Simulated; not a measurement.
Input:

Ta2O5 (space group Pmmn)

```
Ta2O5
1.0
    3.83841     0.00000     0.00000
    0.00000    12.99310     0.00000
    0.00000     0.00000     3.86860
Ta O
4 10
Cartesian
  0.00000   1.89921   0.08232
  0.00000  11.09389   0.08232
  1.91921   4.59734   3.78628
  1.91921   8.39577   3.78628
  1.91921   2.40582   0.00765
  1.91921  10.58728   0.00765
  0.00000   4.09073   3.86095
  0.00000   8.90237   3.86095
  0.00000  11.05166   1.96262
  0.00000   1.94145   1.96262
  1.91921   8.43800   1.90598
  1.91921   4.55511   1.90598
  1.91921   6.49655   3.85090
  0.00000   0.00000   0.01770
```

Equation-of-state scan: isotropic scaling of the cell above, V₀ being its volume. The atoms relax within the cell's symmetry.

These are PBEsol (plane waves to 420 eV, PAW, scalar-relativistic) values and carry that method's errors. k mesh 7×2×7 (Γ-centred), Fermi-Dirac smearing 0.05 eV. Energies are smeared free energies. Stress and pressure are positive under compression. The points do not follow one Birch-Murnaghan curve well, so no fit is quoted. Spin-orbit coupling is left out, though Ta is heavy. Ta2O5 is run without spin polarisation. Ta2O5 was relaxed with its symmetry unable to fall. This structure of Ta2O5 comes from the Materials Project and wasn't matched to a measured cell, so whether it has been observed is unchecked. ΔE is measured from the relaxed starting cell.

The scan covers V/V₀ from 0.840 to 1.160 in 13 points.

Q: What is ΔE at V/V₀ = 1.160?

A: 165.1 meV/atom.

Q: What pressure does the cell carry at V/V₀ = 0.840?

A: 51.3 GPa.

Q: What is ΔE at V/V₀ = 0.840?

A: 321.0 meV/atom.

(Under strain, the slope of the energy per volume gives the stress and its curvature an elastic modulus.)
